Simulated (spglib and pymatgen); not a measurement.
## BaAl₄ in I4/mmm

Space group I4/mmm (No. 139); a = 4.563 Å, b = 4.563 Å, c = 11.355 Å, α = 90.00°, β = 90.00°, γ = 90.00°

| atom | site | symmetry | x | y | z |
|---|---|---|---|---|---|
| Ba | 2a | 4/mmm | 0.0000 | 0.0000 | 0.0000 |
| Al | 4d | -4m2 | 0.0000 | 0.5000 | 0.2500 |
| Al | 4e | 4mm | 0.0000 | 0.0000 | 0.3801 |

**Question.** Describe the stacking of atomic layers parallel to (110) and the surface mesh of an ideal cut.

**Answer.** Surface mesh 6.453 Å × 6.530 Å, angle 119.6°, area 36.64 Å². The stacking repeats (up to a lateral shift) every 3.227 Å. Layers (atoms within 0.1 Å grouped), per mesh:

| layer | height (Å) | atoms | gap to next (Å) |
|---|---|---|---|
| 1 | 0.00 | Al2 | 1.61 |
| 2 | 1.61 | Al2 Ba | 1.61 |

Structure: Materials Project mp-1903, relaxed with DFT. Analysis: spglib and pymatgen, 0.01 Å.
